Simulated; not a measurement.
Method: DFT PBE, scalar-relativistic, plane waves, PAW. The screen uses 420 eV, coarse Γ-centred meshes (up to 0.6 Å⁻¹ on the start cell), Gaussian smearing of 0.15 eV, tolerances of 0.08 eV/Å and 0.8 GPa and 16 steps at most, with the symmetry of each start kept. Magnetic atoms start with parallel moments. Energies are free energies per atom, good to about 0.1 eV/atom between metallic cells, end volumes are rough, and groups of ends are read at 0.1 Å.

Two trial cells of Fe2GeO3, not yet relaxed:

A.

```
CELL_PARAMETERS angstrom
3.17063 0.00000 0.00000
-1.58531 2.74584 0.00000
0.00000 0.00000 7.77742
ATOMIC_POSITIONS crystal
Fe 0.33333 0.66667 0.66169
Fe 0.66667 0.33333 0.33831
Ge 0.00000 0.00000 0.00000
O 0.00000 0.00000 0.50000
O 0.33333 0.66667 0.17698
O 0.66667 0.33333 0.82302
```

B.

```
CELL_PARAMETERS angstrom
3.20433 0.00000 0.00000
0.00000 3.20433 0.00000
0.00000 0.00000 6.86602
ATOMIC_POSITIONS crystal
Fe 0.00000 0.00000 0.50000
Fe 0.50000 0.50000 0.50000
Ge 0.50000 0.50000 0.00000
O 0.00000 0.50000 0.55227
O 0.50000 0.00000 0.44773
O 0.00000 0.00000 0.00000
```

Question: Does the order of the two change on relaxation?

Answer: As given, A is lower by 1.36 eV/atom. Relaxed, A is lower by 0.20 eV/atom, so the order holds. A goes from P-3m1 at 11.3 Å³/atom to P-3m1 at 11.1 Å³/atom and gains 0.04 eV/atom. B goes from P-4m2 at 11.7 Å³/atom to P4/mmm at 12.0 Å³/atom and gains 1.21 eV/atom. The closest pair in A goes from Fe–O at 2.22 Å to Fe–O at 2.13 Å. The closest pair in B goes from Fe–O at 1.64 Å to Fe–O at 1.93 Å. At the end: the shortest distance is 2.13 Å (Fe–O) in A and 1.93 Å (Fe–O) in B.

No Hubbard U is applied to the 3d shell of Fe. Other magnetic orders may lie lower.

Run times: of two of the runs behind this (PBE cell relaxation; inputs of 6 atoms), the shorter took 14 s of wall time and the longer 2.3 min, on one thread of AMD EPYC 7R13 (Zen 3). Launch command: `dft run input.yaml --threads 1 --pin off --max-ram 2560MiB --backend cpu --events-out ev --progress --plain --runs-dir out`. The hosts were shared, and the program was a development build.
